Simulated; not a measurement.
CF3 on a (100) slab of Si$_{3}$N$_{4}$ (P6_3/m (No. 176)), 10 planes, outer planes Si (top) and Si (bottom), its top face closed with Cl (H on the anions), its bottom face closed with Cl (H on the anions), 1 a cell of 44.4 Å², relaxed and still whole (its atoms last):

```xyz
40
Lattice="5.8226 0.0000 0.0000 0.0000 7.6192 0.0000 0.0000 0.0000 27.9311" Properties=species:S:1:pos:R:3 pbc="T T T"
Si    2.1835    4.0309   10.0575
Si    5.0948    4.0309   10.0575
N     0.7278    0.0000   10.5386
N     3.6391    0.0000   10.5386
N     0.7278    4.8389   10.5610
N     3.6391    4.8389   10.5610
N     2.1835    2.4388   10.7582
N     5.0948    2.4388   10.7582
Si    0.7278    1.5988   11.2062
Si    3.6391    1.5988   11.2062
Si    0.7278    6.2417   11.5894
Si    3.6391    6.2417   11.5894
N     2.1835    6.2097   12.5409
N     5.0948    6.2097   12.5409
N     0.7301    1.4111   12.9334
N     3.6371    1.3974   12.9287
Si    2.1866    1.3342   13.8895
Si    5.0919    1.3361   13.8851
Si    2.1764    5.9707   14.2683
Si    5.1017    5.9715   14.2678
N     0.7276    5.1145   14.7937
N     3.6392    5.1218   14.6390
N     2.1970    2.7267   14.9457
N     5.0811    2.7271   14.9436
N     2.1797   -0.0549   14.8945
N     5.0988   -0.0531   14.8914
Si    0.7275    3.4974   15.4431
Si    3.6392    3.5731   15.3754
Cl    2.1834    4.1002    8.0018
Cl    5.0949    3.6757    8.0365
H     0.7282    7.4770    9.5349
H     3.6259    7.4731    9.5356
H     2.1517    0.0933   15.8989
H     5.1241    0.0972   15.8956
Cl    0.7272    3.2876   17.5019
Cl    3.6391    4.0832   17.3756
C     2.1804    3.8095   20.5970
F     1.0365    3.5813   21.2375
F     3.1778    3.0997   21.1196
F     2.4717    5.1094   20.5802
```

The calculation used DFT PBE+D3(BJ), scalar-relativistic, plane waves, PAW. Plane waves to 420 eV, a k mesh through Γ of 3×2×1 on the computed 40-atom cell and Gaussian smearing (0.05 eV); collinear spin. The cell repeats along c with a dipole correction in the vacuum.

It binds with 0.14 eV a molecule against the clean slab and the free molecule (no zero-point or thermal terms); its shortest contact is C–Cl 3.46 Å. Take first-order desorption with no barrier to adsorption, no reaction on the face and an assumed prefactor of 10^13 s⁻¹.

Q: How long does a molecule stay at 300 K?

A: τ = ν⁻¹·exp(E/k_BT) with k_BT = 0.0259 eV: E/k_BT = 5.4, so τ ≈ 2×10^-11 s. At about one hit a site a second (10⁻⁶ mbar) the coverage is near τ × 1 s⁻¹, so a layer needs more than atmospheric pressure.

Q: Where does its peak lie in a desorption experiment heated at 2 K/s?

A: The peak obeys E/(k_B·T_p²) = (ν/β)·exp(−E/k_BT_p). Solving gives T_p ≈ 54 K (E/k_BT_p = 29.8). An error of 0.1 eV in E moves it by about 39 K, and larger molecules have larger prefactors, which lowers it.

Q: Is this physisorption or chemisorption?

A: The tightest contact, C–Cl 3.46 Å, is 1.94 times the sum of covalent radii, and deformation and lateral interaction add up to -0.06 eV; under 0.01 e cross the plane between them. This is physisorption.

Wall time of the runs, where recorded: PBE+D3(BJ) cell relaxation (14 atoms), 38 s on 4 threads; PBE+D3(BJ) single point (3 runs, 4 to 40 atoms), 23 s to 2.2 min each on 4 threads; PBE+D3(BJ) relaxation (4 runs, 4 to 40 atoms), 2 to 26 min each on 1 to 4 threads. They ran on various AMD EPYC and Intel Xeon processors (where recorded). Launch command of the longest: `dft run input.yaml --threads 4 --pin off --max-ram 10240MiB --backend cpu --events-out ev --progress --plain --runs-dir out`. Each time covers all that its run computed. Some hosts were shared, so the times are rough. The program was a development build.
